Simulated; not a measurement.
**How the vibrations of B2O change with volume**

Computed with an electronic-structure code, DFT PBE, scalar-relativistic, plane waves, PAW. Settings: 420 eV plane-wave cutoff, Γ-centred 18×18×4 mesh, Fermi-Dirac smearing of 0.15 eV. No spin polarisation. Phonons by linear response, acoustic sum rule imposed.

Equilibrium structure at this level:
```yaml
crystal:
  lattice:
    - [2.56885, 0.00000, 0.00000]
    - [-1.28443, 2.22469, 0.00000]
    - [0.00000, 0.00000, 11.59031]
  atoms:
    - { symbol: B, position: [0.00000, 0.00000, 0.42468] }
    - { symbol: B, position: [0.00000, 0.00000, 0.57532] }
    - { symbol: B, position: [0.66667, 0.33333, 0.02209] }
    - { symbol: B, position: [0.33333, 0.66667, 0.97791] }
    - { symbol: O, position: [0.66667, 0.33333, 0.37688] }
    - { symbol: O, position: [0.33333, 0.66667, 0.62312] }
```

In a metal, frequencies depend on the k mesh and the smearing, soft modes most. Spin polarisation was left out, and a magnetic state may lie lower. The crystal is built of layers and no dispersion correction was added, so the binding between them is poorly described, and with it their spacing and whatever depends on it. A semilocal functional can close a gap that the real compound has.

Cells at 0.98 and 1.02 times the equilibrium volume were relaxed in shape and atoms as far as symmetry leaves them free; γ = −d ln ν / d ln V, modes matched by rank.

Problem. Give the optical frequencies at Γ (cm⁻¹) at the three volumes and the mode Grüneisen parameters.

Solution.
| 0.98 V | V | 1.02 V | γ | degeneracy |
| --- | --- | --- | --- | --- |
| 8 | 7 | 6 | 7.14 | 2 |
| 26 | 21 | 17 | 10.29 | 1 |
| 305 | 305 | 305 | 0.01 | 2 |
| 451 | 451 | 451 | 0.02 | 1 |
| 526 | 525 | 524 | 0.12 | 1 |
| 646 | 644 | 644 | 0.08 | 2 |
| 665 | 664 | 663 | 0.08 | 2 |
| 911 | 912 | 913 | -0.05 | 1 |
| 1067 | 1068 | 1069 | -0.05 | 2 |
| 1126 | 1126 | 1126 | 0.01 | 1 |

Problem. What pressures hold the two strained cells, and what bulk modulus follows?

Solution. 0.07 GPa at 0.98 V and -0.02 GPa at 1.02 V, so B = −dP/d ln V ≈ 2 GPa.

Wall time of the runs, where recorded: PBE fixed-volume relaxation (2 runs, 6 atoms), 75 s to 1.8 min each; PBE phonon run (3 runs), 3 to 3.7 min each; PBE cell relaxation (6 atoms), 4.5 min. They ran on one thread of Arm Neoverse V1 or Intel Xeon Platinum 8259CL (Skylake/Cascade Lake). Launch command: `dft run input.yaml --threads 1 --pin off --max-ram 3072MiB --backend cpu --events-out ev --progress --plain --runs-dir out`. This isn't a like-for-like benchmark. The hosts were shared, and the program was a development build.
